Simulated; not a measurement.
GaMo3N (anti-perovskite, Pm-3m) under volume change, plane-wave PAW PBEsol, scaled uniformly.

```tsv
V (Å³/atom)	E − E(relaxed) (meV/atom)	P (GPa)
12.199	106.5	30.78
12.601	44.7	18.81
13.003	10.6	8.65
13.406	0.0	0.01
13.808	9.4	-7.32
14.210	35.8	-13.54
14.612	76.6	-18.81
```

Problem. What does a third-order Birch–Murnaghan fit give for V₀, B₀ and B′?

Solution. V₀ = 13.41 Å³/atom, B₀ = 264 GPa, B′ = 4.4.

The start of the workflow was typed in or built on a structure type; neither database checked (COD, Materials Project) lists it. Its standing as an ambient phase is unchecked. The cell was relaxed with PBEsol under the symmetry of its start; phonons show weakly imaginary modes. The workflow began spin-polarised and lost its moments.

Potentials: the earlier of the program's two PAW sets. The files were generated under PBE; for other functionals the program regenerates the frozen cores, and for LDA and PBEsol the local potential too.
